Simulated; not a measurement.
A plane-wave DFT run (scalar-relativistic PAW potentials unless the input names others): input and command.

```yaml
crystal:
  lattice:
    - [5.2738512366, 0.0, 0.0]
    - [0.0, 3.7075023608, 3.8569539358]
    - [0.0, -3.7075023608, 3.8569539358]
  atoms:
    - { symbol: Zr, position: [0.5, 0.5456577727, 0.5456577727] }
    - { symbol: Pb, position: [0.0, 0.900178309, 0.900178309] }
    - { symbol: Se, position: [0.5, 0.0496016814, 0.5808421999] }
    - { symbol: Se, position: [0.5, 0.5808421999, 0.0496016814] }
    - { symbol: Se, position: [0.0, 0.530719037, 0.530719037] }
basis:
  ecutwfc: 420
kpoints:
  mp_grid: { grid: [8, 8, 8] }
  KSPACING: 0.3
hamiltonian:
  xc: pbe
scf:
  occupations: { method: gaussian, width: 0.1 }
  max_iter: 60
output:
  forces: true
  eigenvalues: true
  stress: true
```

```bash
dft run input.yaml --threads 2 --pin off --max-ram 5120MiB --backend cpu --events-out ev --progress --plain --runs-dir out
```

Q: What will the program do with this input?

A: The program refuses it, because of a keyword of another program (kpoints.KSPACING: not typed → 0.3). Without that key it is accepted.

Abridged log:
```
Error: YAML parse error: error: line 16 column 3: unknown field `KSPACING`, expected one of mp_grid, list, band_path, initial_grid, further_shifts
  --> <input>:16:3
   |
14 | kpoints:
15 |   mp_grid: { grid: [8, 8, 8] }
16 |   KSPACING: 0.3
   |   ^ unknown field `KSPACING`, expected one of mp_grid, list, band_path, initial_grid, further_shifts
17 | hamiltonian:
18 |   xc: pbe
   |
```